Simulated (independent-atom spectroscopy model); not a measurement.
# X-ray reflectivity of SrTiO₃ / Zr / Sn / PbS / InP

Simulated: specular X-ray reflectivity by Parratt recursion with Névot-Croce roughness and Henke factors; no beam divergence or background; θ is the grazing angle of incidence, not 2θ. Photon energy 8047.8 eV; layers from the top.

```csv
layer,density (g/cm³),thickness (nm),roughness of its top (nm)
SrTiO₃,4.47,17.4,0.15
Zr,5.67,10.8,0.38
Sn,7.26,39.9,0.84
PbS,6.48,2.56,0.45
InP,4.81,substrate,0.85
```

(θ (°), log₁₀ R): (0.060, -0.01), (0.070, -0.01), (0.080, -0.01), (0.090, -0.01), (0.100, -0.01), (0.110, -0.02), (0.120, -0.02), (0.130, -0.02), (0.140, -0.02), (0.150, -0.02), (0.160, -0.03), (0.170, -0.03), (0.180, -0.03), (0.190, -0.03), (0.200, -0.04), (0.210, -0.04), (0.220, -0.04), (0.230, -0.05), (0.240, -0.05), (0.250, -0.06), (0.260, -0.07), (0.270, -0.08), (0.280, -0.10), (0.290, -0.13), (0.300, -0.19), (0.310, -0.32), (0.320, -0.71), (0.330, -2.32), (0.340, -0.83), (0.350, -0.59), (0.360, -0.66), (0.370, -0.90), (0.380, -1.24), (0.390, -1.64), (0.400, -1.58), (0.410, -1.43), (0.420, -1.43), (0.430, -1.42), (0.440, -1.38), (0.450, -1.44), (0.460, -1.67), (0.470, -1.98), (0.480, -2.17), (0.490, -2.31), (0.500, -2.60), (0.510, -2.63), (0.520, -2.20), (0.530, -1.95), (0.540, -1.88), (0.550, -1.91), (0.560, -1.95), (0.570, -1.93), (0.580, -1.91), (0.590, -1.96), (0.600, -2.10), (0.610, -2.33), (0.620, -2.52), (0.630, -2.56), (0.640, -2.56), (0.650, -2.64)

The reflectivity stays below one half from 0.31° on. Away from its ends the grid shows 4 minima deeper than 0.02 in log₁₀ R, and log₁₀ R is -2.6 at 0.65°.
